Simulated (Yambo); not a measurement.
# Optical response of RbNO3

```
CELL_PARAMETERS angstrom
      5.31013     0.00000     0.00000
      0.00000     5.77136     0.00000
      0.00000     0.00000     4.89023
ATOMIC_POSITIONS crystal
  N  0.00000 0.00000 0.00972
  N  0.50000 0.50000 0.99028
  O  0.00000 0.18924 0.88113
  O  0.00000 0.81076 0.88113
  O  0.50000 0.31076 0.11887
  O  0.50000 0.68924 0.11887
  O  0.50000 0.50000 0.73171
  O  0.00000 0.00000 0.26829
  Rb 0.50000 0.00000 0.59879
  Rb 0.00000 0.50000 0.40121
```

Yambo, RPA with local fields on LDA bands; 4×4×4 mesh, 119 bands, 3 Ry local-field block, 0.2 eV broadening; field along x.

| E (eV) | Im ε | Re ε | Im ε, independent particles |
|---|---|---|---|
| 0.0 | 0.00 | 2.01 | 0.00 |
| 0.6 | 0.00 | 2.01 | 0.00 |
| 1.2 | 0.00 | 2.02 | 0.00 |
| 1.9 | 0.01 | 2.03 | 0.01 |
| 2.5 | 0.01 | 2.05 | 0.01 |
| 3.1 | 0.02 | 2.09 | 0.02 |
| 3.8 | 0.05 | 2.10 | 0.06 |
| 4.4 | 0.05 | 2.18 | 0.06 |
| 5.0 | 0.21 | 2.21 | 0.23 |
| 5.6 | 0.25 | 2.04 | 0.28 |
| 6.2 | 0.06 | 2.10 | 0.07 |
| 6.9 | 0.05 | 2.25 | 0.06 |
| 7.5 | 0.12 | 2.41 | 0.13 |
| 8.1 | 0.23 | 2.53 | 0.25 |
| 8.8 | 0.48 | 2.79 | 0.50 |
| 9.4 | 0.96 | 2.59 | 0.98 |
| 10.0 | 1.11 | 2.26 | 1.18 |
| 10.6 | 0.89 | 2.29 | 1.07 |
| 11.2 | 1.03 | 1.94 | 1.46 |
| 11.9 | 1.09 | 2.10 | 1.91 |
| 12.5 | 1.05 | 1.96 | 1.99 |
| 13.1 | 0.86 | 2.07 | 1.69 |
| 13.8 | 1.18 | 1.90 | 1.23 |
| 14.4 | 1.04 | 1.97 | 1.31 |
| 15.0 | 1.37 | 2.03 | 1.99 |
| 15.6 | 1.50 | 1.76 | 2.06 |
| 16.2 | 1.59 | 1.64 | 2.85 |
| 16.9 | 1.63 | 1.56 | 2.93 |
| 17.5 | 1.69 | 1.23 | 2.61 |
| 18.1 | 1.59 | 0.87 | 2.80 |
| 18.8 | 1.15 | 0.96 | 2.75 |
| 19.4 | 1.28 | 1.09 | 1.94 |
| 20.0 | 1.34 | 1.01 | 1.33 |

Structure narrower than a few tenths of an eV can come from the finite k mesh. Convergence of the RPA response with its 4×4×4 mesh was not tested. No excitonic effects at this level.

Geometry of the Materials Project entry, not relaxed at this level.

The structure is a Materials Project entry; no match was found in the copy of COD used, and its stability was not checked.
